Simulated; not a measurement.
Crystals of one space group, with the same sites and like axis ratios (R-3m), relaxed and computed with DFT-r²SCAN with PAW potentials.

| crystal | a (Å) | V (Å³/atom) | ΔH_f (eV/atom) | spin order, net moment (μB/atom) |
|---|---|---|---|---|
| CoNiN2 | 2.710 | 9.08 | 0.43 | ferromagnetic; net 0.21 |
| NiRuN2 | 2.806 | 10.31 | 0.47 | ferrimagnetic; net 0.12 |
| RuRhN2 | 2.792 | 10.76 | 0.41 | ferromagnetic; net 0.10 |
| RuPtN2 | 2.831 | 11.08 | 0.36 | ferromagnetic; net 0.19 |

Spin orders computed, not proven ground states: CoNiN2, R-3m (Co on 3b, Ni on 3a, N on 6c) ferromagnetic; NiRuN2, R-3m (Ru on 3b, Ni on 3a, N on 6c) ferrimagnetic; RuRhN2, R-3m (Ru on 3b, Rh on 3a, N on 6c) ferromagnetic; RuPtN2, R-3m (Ru on 3b, Pt on 3a, N on 6c) ferromagnetic. Typed or built starts, not in the databases checked: CoNiN2, R-3m (Co on 3b, Ni on 3a, N on 6c); NiRuN2, R-3m (Ru on 3b, Ni on 3a, N on 6c); RuRhN2, R-3m (Ru on 3b, Rh on 3a, N on 6c); RuPtN2, R-3m (Ru on 3b, Pt on 3a, N on 6c). All cells were relaxed under the symmetry of their starts (and spin orders); stability against distortions was not tested throughout. Spin–orbit coupling is left out wherever it is not named.

Potentials: the later of the program's two PAW sets.

Formation energies count from the lowest solids of the elements computed at the same level, not from gases.
